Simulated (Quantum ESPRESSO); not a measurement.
# Quadrupole interaction in H$_{4}$IN

```yaml
crystal:
  lattice:
    - [6.14945, 0.00000, 0.00000]
    - [0.00000, 6.14945, 0.00000]
    - [0.00000, 0.00000, 4.41368]
  atoms:
    - { symbol: H, position: [0.36244, 0.50000, 0.13469] }
    - { symbol: H, position: [0.00000, 0.86244, 0.13469] }
    - { symbol: H, position: [0.63756, 0.50000, 0.13469] }
    - { symbol: H, position: [0.00000, 0.13756, 0.13469] }
    - { symbol: H, position: [0.86244, 0.00000, 0.86531] }
    - { symbol: H, position: [0.50000, 0.63756, 0.86531] }
    - { symbol: H, position: [0.13756, 0.00000, 0.86531] }
    - { symbol: H, position: [0.50000, 0.36244, 0.86531] }
    - { symbol: I, position: [0.00000, 0.50000, 0.45147] }
    - { symbol: I, position: [0.50000, 0.00000, 0.54853] }
    - { symbol: N, position: [0.50000, 0.50000, 0.00000] }
    - { symbol: N, position: [0.00000, 0.00000, 0.00000] }
```
Geometry: a computed entry of the Materials Project; it was not checked against measured cells. It is H4IN in P4/nmm; whether this form has been observed was not checked. Stability against distortions was not tested. Forces on the atoms reach 0.25 eV/Å at this level.

Principal values are ordered |Vxx| ≤ |Vyy| ≤ |Vzz|, η = (Vxx − Vyy)/Vzz, and C_Q = eQVzz/h is given by its size. Cores are frozen. Against all-electron runs on small test molecules, this scheme's |Vzz| missed by −3 to +1 % on H. I had no test against all-electron runs. Spin–orbit coupling is left out, a limit on I.

Quadrupole moments taken as inputs (sizes, barn, from the tables of PySCF and pymatgen): ²H 0.00286, ¹²⁷I 0.696, ¹⁴N 0.0204.

Question: What do the calculations give at each independent site (field gradients by the PAW reconstruction of the field gradient on a scalar-relativistic PBE ground state (a modified build of Quantum ESPRESSO, JTH datasets), 30 Ha, k-mesh 4×4×5 through Γ)?

Answer: 
```json
[
 {"site": "H (atoms 1, 2, 3, 4, 5, 6, …)", "site symmetry": "m", "Vzz (a.u.)": "0.293", "η_Q": "0.00", "∣C_Q∣ (MHz)": "0.20 (²H)"},
 {"site": "I (atoms 9, 10)", "site symmetry": "4mm", "Vzz (a.u.)": "-0.260", "η_Q": "0.00", "∣C_Q∣ (MHz)": "42.6 (¹²⁷I)"},
 {"site": "N (atoms 11, 12)", "site symmetry": "-4m2", "Vzz (a.u.)": "under 0.02", "η_Q": "–", "∣C_Q∣ (MHz)": "under 0.096 (¹⁴N)"}
]
```
